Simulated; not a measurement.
Input file for the program:

Input:
```yaml
crystal:
  lattice:
    - [0.0, 2.6798637124, 2.6798637124]
    - [2.6798637124, 0.0, 2.6798637124]
    - [2.6798637124, 2.6798637124, 0.0]
  atoms:
    - { symbol: Co, position: [0.0, 0.0, 0.0] }
    - { symbol: Si, position: [0.75, 0.75, 0.75] }
    - { symbol: Si, position: [0.25, 0.25, 0.25] }
kpoints:
  mp_grid: { grid: [13, 13, 13] }
  band_path:
    path:
      - [[0.0, 0.0, 0.0], [0.5, 0.0, 0.5], [0.625, 0.25, 0.625]]  # Γ-X-U
      - [[0.375, 0.375, 0.75], [0.0, 0.0, 0.0], [0.5, 0.5, 0.5], [0.5, 0.25, 0.75], [0.5, 0.0, 0.5]]  # K-Γ-L-W-X
    npoints: 18
basis: { xc_grid: 2 }
hamiltonian:
  xc: pbe
  pseudopotentials: { kind: paw }
scf:
  n_extra_bands: 8
  convergence: { dr2_threshold: 0.0000000001 }
  occupations: { method: gaussian, width: 0.05 }
checkpoint: { write: metal.run }
output:
  forces: true
  stress: true
  eigenvalues: true
  cutoff_correction: 700 eV
  dos:
    e_range: [-15.0, 12.0]
    de: 0.05
    nscf_kmesh: { grid: [20, 20, 20] }
    projected: { site_lists: { cell: [Co, Si] } }
```

Output (shortened):

```
Pseudopotential: Co, paw, valence charge 17
Pseudopotential: Si, paw, valence charge 4
Functional definition: PBE
Crystal: 3 atoms, lattice volume = 38.492 Å³
Basis set: ecut = 420 eV, 749 PW (Γ), exchange–correlation on 54×54×54 points (8 copies of the dense FFT grid, shifted against one another)
Bands: 21, of which v1, the nominal top of the filled ones, is band 13 counted from 1 (12 counted from 0)
Symmetry: 48 space group operations
Space group: Fm-3m (ITA 225), of the structure as read, at distance tolerance 3.4e-5 Å
k-points: 84 of 2197
SCF iter   1: F=—  HF=-6399.173092 eV  |F-HF|=—  |Δ(HF+E_count)|=         —  Δρ=5.92e-3  dr2=1.37e-2  ethr=1.77e-3  ⟨swp⟩=5.3  Hψ=8886  notcnv=0  defer=24
preconditioner: auto → Kerker (q_TF=auto, 2.539 Å⁻¹)
SCF iter   2: F=—  HF=-6399.172480 eV  |F-HF|=—  |Δ(HF+E_count)|=   6.11e-4  Δρ=3.37e-3  dr2=5.26e-3  ethr=5.46e-5  ⟨swp⟩=1.0  Hψ=2438  notcnv=0  defer=107
SCF iter   3: F=—  HF=-6399.172324 eV  |F-HF|=—  |Δ(HF+E_count)|=   1.56e-4  Δρ=1.12e-3  dr2=2.97e-4  ethr=2.10e-5  ⟨swp⟩=1.2  Hψ=1658  notcnv=0  defer=107
SCF iter   4: F=—  HF=-6399.172375 eV  |F-HF|=—  |Δ(HF+E_count)|=   5.11e-5  Δρ=9.38e-4  dr2=2.33e-4  ethr=1.19e-6  ⟨swp⟩=2.4  Hψ=2289  notcnv=0  defer=107
SCF iter   5: F=—  HF=-6399.172369 eV  |F-HF|=—  |Δ(HF+E_count)|=   6.14e-6  Δρ=2.96e-4  dr2=2.71e-5  ethr=9.31e-7  ⟨swp⟩=1.0  Hψ=1571  notcnv=0  defer=107
SCF iter   6: F=—  HF=-6399.172357 eV  |F-HF|=—  |Δ(HF+E_count)|=   1.18e-5  Δρ=1.80e-4  dr2=9.05e-6  ethr=1.08e-7  ⟨swp⟩=1.0  Hψ=1556  notcnv=0  defer=107
SCF iter   7: F=—  HF=-6399.172363 eV  |F-HF|=—  |Δ(HF+E_count)|=   5.34e-6  Δρ=7.96e-6  dr2=2.85e-8  ethr=3.62e-8  ⟨swp⟩=1.2  Hψ=1605  notcnv=0  defer=107
SCF iter   8: F=—  HF=-6399.172358 eV  |F-HF|=—  |Δ(HF+E_count)|=   4.95e-6  Δρ=6.92e-6  dr2=1.07e-8  ethr=1.14e-10  ⟨swp⟩=2.0  Hψ=2594  notcnv=0  defer=107
SCF iter   9: F=-6399.172358 eV  HF=-6399.172358 eV  |F-HF|=6.37e-11  |Δ(HF+E_count)|=   1.02e-9  Δρ=6.46e-7  dr2=9.78e-11  ethr=1.00e-12  ⟨swp⟩=8.2  Hψ=8623  notcnv=0
SCF 1 converged in 9 iterations: F = -6399.172358 eV  dr2 = 9.78e-11
NSCF: frozen V_eff on 110 k-points
NSCF: frozen V_eff on 256 k-points
SCF converged after 9 iterations
Free energy (F): -6399.172358 eV
Harris-Foulkes:  -6399.172358 eV  (|F-HF|=6.37e-11)
Internal energy: -6399.170652 eV  (E = F + TS)
E sigma→0 (E₀):  -6399.171505 eV
Entropy (-TS):   -0.001706 eV (-0.569 meV/atom)
Estimated correction to a cutoff of 700 eV: -0.003955 eV
Fermi energy:    12.837446 eV
--- Per-component energies (eV) ---
  E_band       = -284.781855
  E_kinetic    = 547.365155
  E_local      = -4098.601374  (includes V_loc(G=0)·N_el)
  E_nonlocal   = 501.234409
  E_hartree    = 1783.176175
  E_xc         = -274.034383
  E_vxc        = -305.168937  (∫ρ·V_xc dr)
  E_paw        = -2541.436749  (= ΣΔE_a)
  E_vpaw       = -495.964380  (= ΣTr[D̂ρ^β])
  E_aug_tail   = 0.000158  (compensation charges beyond the density's cutoff)
  E_ewald      = -2316.874045
  E_smearing   = -0.001706  (= −TS)
  E_closure    = 0.000000  (closes the sum)
  Σ components = -6399.172358   (vs F -6399.172358, Δ=0.00e0)
  [band-id]    e_kinetic+e_local+e_nonlocal+2·e_hartree+e_vxc+e_vpaw+e_augmentation_tail = -284.782617   (vs E_band -284.781855, Δ=-7.63e-4)
--- Forces (eV/Å), atoms counted from 1 ---
  atom   1  Co     0.00000000     0.00000000     0.00000000
  atom   2  Si     0.00000000     0.00000000     0.00000000
  atom   3  Si     0.00000000     0.00000000     0.00000000
  max |Σ_I F_I| component: 4.63e-17 eV/Å
--- Stress (GPa, compression-positive) ---
        0.000578       0.000000       0.000000
        0.000000       0.000578       0.000000
        0.000000       0.000000       0.000578
  P = ⅓ Tr σ = 0.0006 GPa (0.006 kbar)
--- Band table (eV; the first three rows and the last of 84) ---
  k-point 0: bands = ["-81.8930", "-45.2082", "-45.2082", "-45.2082", "-0.2734", "8.7770", "8.7770", "8.7770", "10.9567", "10.9567", "13.5850", "16.2742", "16.2742", "16.2742", "16.2799", "16.2799", "16.2799", "18.5009", "18.5009", "18.5009", "21.0458"]
  k-point 1: bands = ["-81.8930", "-45.2083", "-45.2082", "-45.2082", "-0.1835", "8.5503", "8.8092", "8.8092", "10.9291", "10.9291", "13.6721", "14.9454", "15.5841", "15.5841", "16.9920", "16.9920", "17.6832", "18.2116", "18.2116", "18.3353", "21.5997"]
  k-point 2: bands = ["-81.8930", "-45.2087", "-45.2082", "-45.2082", "0.0847", "7.9410", "8.8991", "8.8991", "10.8652", "10.8652", "13.1922", "14.5671", "14.9079", "14.9079", "17.2323", "17.2323", "17.9418", "18.2833", "18.2833", "18.9512", "22.8070"]
  k-point 83: bands = ["-81.8930", "-45.2099", "-45.2097", "-45.2090", "4.4140", "4.9004", "6.8615", "7.0538", "10.4353", "10.6081", "10.9680", "11.4362", "12.1824", "16.1790", "16.6980", "18.5548", "19.8000", "22.0922", "23.2988", "25.3580", "26.2374"]
```

Cost: very roughly 14 core-seconds on shared cores.

Symmetry was held in the PBE relaxation. The run is not spin-polarised.

Potentials: the later of the program's two PAW sets.

The program is a plane-wave DFT code.
